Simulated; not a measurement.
Values for one crystal, relaxed and computed with an electronic-structure code at the PBE level (PAW); other levels are named.

| Property | Value |
|---|---|
| Volume per atom | 14.25 Å³ |
| Band gap | 2.76 eV (smallest direct gap 2.78 eV) |
| Valence-band maximum | on the Γ–Z line, 35 % of the way from Γ (k = 0.000, 0.000, 0.177) |
| Formation energy from the elements (no fitted shifts) | -173 kJ/mol-atom |
| Bulk modulus (Birch–Murnaghan fit) | 91.4 GPa |
| Conduction-band minimum | at Γ |
| Electron effective mass | 0.33, 0.33, 1.8 mₑ (principal values) |

Which compound is it?
A) HfO2, fluorite
B) SiBi2O5, Cmcm (Pearson symbol oS32)
C) SiO2, P3_121 (Si on 3a, O on 6c)
D) CaTiO3, R3c (Ca on 6a, Ti on 6a, O on 18b)

B, SiBi2O5, Cmcm (Pearson symbol oS32)

The start of the workflow was typed in or built on a structure type; neither database checked (COD, Materials Project) lists it. Whether it is the stable phase at ambient conditions was not checked. The PBE relaxation kept the symmetry of its start; whether a distortion lowers the energy is not shown. The references are the lowest solids computed at this level, not always the standard phases (solids in place of the gases). Scalar-relativistic: spin–orbit coupling is off unless named, which matters more the heavier the elements.

Potentials: the earlier of the program's two PAW sets.
